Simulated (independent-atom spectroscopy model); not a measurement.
X-ray reflectivity of LiF / MoSe₂ / Ni / InP

Simulated: specular X-ray reflectivity by Parratt recursion with Névot-Croce roughness and Henke factors; no beam divergence or background; θ is the grazing angle of incidence, not 2θ. Photon energy 8047.8 eV; layers from the top.

```tsv
layer	density (g/cm³)	thickness (nm)	roughness of its top (nm)
LiF	2.32	13.6	0.52
MoSe₂	6.66	7.8	0.62
Ni	7.95	3.25	0.26
InP	4.81	substrate	0.42
```

```tsv
θ (°)	log₁₀ R
0.09	0.00
0.13	0.00
0.17	-0.01
0.21	-0.01
0.25	-0.03
0.29	-0.11
0.33	-0.29
0.37	-0.45
0.41	-0.82
0.45	-1.68
0.49	-3.90
0.53	-2.59
0.57	-2.62
0.61	-2.14
0.65	-1.89
0.69	-1.93
0.73	-2.24
0.77	-2.89
0.81	-3.51
0.85	-3.40
0.89	-3.92
0.93	-4.21
0.97	-3.20
1.01	-2.95
1.05	-3.02
1.09	-3.36
1.13	-3.90
1.17	-4.03
1.21	-4.00
1.25	-4.27
1.29	-4.40
1.33	-4.10
1.37	-4.02
1.41	-4.27
1.45	-4.89
1.49	-5.01
1.53	-4.74
1.57	-4.94
1.61	-5.36
1.65	-4.80
1.69	-4.50
1.73	-4.53
1.77	-4.80
1.81	-4.93
1.85	-4.72
1.89	-4.67
1.93	-4.92
1.97	-5.68
2.01	-5.74
2.05	-5.16
```

The reflectivity stays below one half from 0.37° on. Away from its ends the grid shows 10 minima deeper than 0.02 in log₁₀ R, and log₁₀ R is -5.2 at 2.05°.
